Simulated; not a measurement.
**Is this B2SbP3 stable against decomposition?**

The calculation used an electronic-structure code, DFT PBE, scalar-relativistic, plane waves, PAW. Settings: cutoff 420 eV, Γ-centred meshes spaced at most about 0.3 Å⁻¹, and about 0.25 Å⁻¹ or finer for metals (2π included), Gaussian smearing. No spin polarisation.

The zero of energy is the elements' standard structures at the same level; no fitted shifts are applied. The references include black phosphorus.

Temperature and zero-point effects are left out. These runs have no spin–orbit coupling, which can matter for Sb. The reference form of P is held partly by dispersion forces, which this level lacks.

The competitors are the elements and 3 reference phases of this chemical system (from databases or known types: B6P, BP, SbP), relaxed at the same level; other known phases may be missing.

The candidate was reached from: random cell.

Space group P4/mmm (No. 123). a = 5.298 Å, b = 5.298 Å, c = 3.725 Å, α = 90.00°, β = 90.00°, γ = 90.00°
| atom | site | symmetry | x | y | z |
| --- | --- | --- | --- | --- | --- |
| B | 2f | mmm. | 0.0000 | 0.5000 | 0.0000 |
| Sb | 1b | 4/mmm | 0.0000 | 0.0000 | 0.5000 |
| P | 2e | mmm. | 0.0000 | 0.5000 | 0.5000 |
| P | 1d | 4/mmm | 0.5000 | 0.5000 | 0.5000 |

The lowest competing mixture at this composition:

```tsv
phase	space group	source	share of atoms	ΔE_f (eV/atom)
Sb	-	element	0.1667	-0.0015
P	-	element	0.1667	-0.0005
BP	F-43m (No. 216)	Materials Project	0.6667	-0.429
```

The lowest database cells of Sb (-0.0015) and P (-0.0005) lie slightly below the reference, hence the non-zero entries.

Question: What are the hull's energy here, the candidate's formation energy and its margin?

Answer: The hull lies at -0.286 eV/atom, the weighted sum of the last column. The candidate has 1.147 eV/atom, which is 1.43 eV/atom above it. The candidate matches no cell in the subsets of the Crystallography Open Database and the Materials Project at hand. A phase this far over the hull is unlikely to be made.
